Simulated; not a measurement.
P₃N₅:
```yaml
crystal:
  lattice:
    - [4.06610, 2.93130, 0.00000]
    - [-4.06610, 2.93130, 0.00000]
    - [-3.98625, 0.00000, 8.27251]
  atoms:
    - { symbol: P, position: [0.51742, 0.51742, 0.75000] }
    - { symbol: P, position: [0.48258, 0.48258, 0.25000] }
    - { symbol: P, position: [0.33805, 0.07008, 0.05512] }
    - { symbol: P, position: [0.66195, 0.92992, 0.94488] }
    - { symbol: P, position: [0.07008, 0.33805, 0.44488] }
    - { symbol: P, position: [0.92992, 0.66195, 0.55512] }
    - { symbol: N, position: [0.49987, 0.78947, 0.09990] }
    - { symbol: N, position: [0.50013, 0.21053, 0.90010] }
    - { symbol: N, position: [0.78947, 0.49987, 0.40010] }
    - { symbol: N, position: [0.21053, 0.50013, 0.59990] }
    - { symbol: N, position: [0.77025, 0.50734, 0.69136] }
    - { symbol: N, position: [0.22975, 0.49266, 0.30864] }
    - { symbol: N, position: [0.50734, 0.77025, 0.80864] }
    - { symbol: N, position: [0.49266, 0.22975, 0.19136] }
    - { symbol: N, position: [0.00000, 0.00000, 0.00000] }
    - { symbol: N, position: [0.00000, 0.00000, 0.50000] }
```

Relaxed with r²SCAN. Special points in fractions of this cell's reciprocal vectors: Γ (0.000, 0.000, 0.000); C (0.410, 0.410, 0.000); C2 (-0.410, 0.590, 0.000); Y2 (-0.500, 0.500, 0.000); M2 (-0.500, 0.500, 0.500); D (-0.349, 0.651, 0.500); D2 (0.349, 0.349, 0.500); A (0.000, 0.000, 0.500); L2 (0.000, 0.500, 0.500); V2 (0.000, 0.500, 0.000).

**Question.** List the band energies nearest the valence-band maximum at these points for plane-wave PAW r²SCAN.

**Answer.** In eV from the valence-band maximum; about four levels below and three above (degenerate sets whole), none deeper than 8.9 eV; points with the same levels are listed once.

| k | below | above |
|---|---|---|
| Γ | -1.21 -0.87 -0.40 0.00 | 4.90 5.19 5.66 |
| C | -1.23 -1.14 -1.00 -0.54 | 4.75 4.99 5.48 |
| Y2 | -1.12 -1.07 -0.83 -0.78 | 4.62 5.02 5.23 |
| M2 | -1.06 -1.06 -0.78 -0.78 | 4.85 4.85 5.57 5.57 |
| D | -1.10 -1.10 -0.83 -0.83 | 4.80 4.80 5.67 5.67 |
| A | -0.92 -0.92 -0.31 -0.31 | 5.01 5.01 5.71 5.71 |
| L2 | -1.48 -0.99 -0.82 -0.45 | 4.21 5.49 5.98 |
| V2 | -1.42 -1.15 -0.73 -0.26 | 4.15 5.24 5.90 |

Space group C2/c. The workflow started from a Materials Project entry (that database holds measured and hypothetical structures alike); the Crystallography Open Database copy checked does not list it. Whether it is the stable phase at ambient conditions was not checked. The r²SCAN relaxation kept the symmetry of its start; whether a distortion lowers the energy is not shown.

Potentials: the later of the program's two PAW sets.
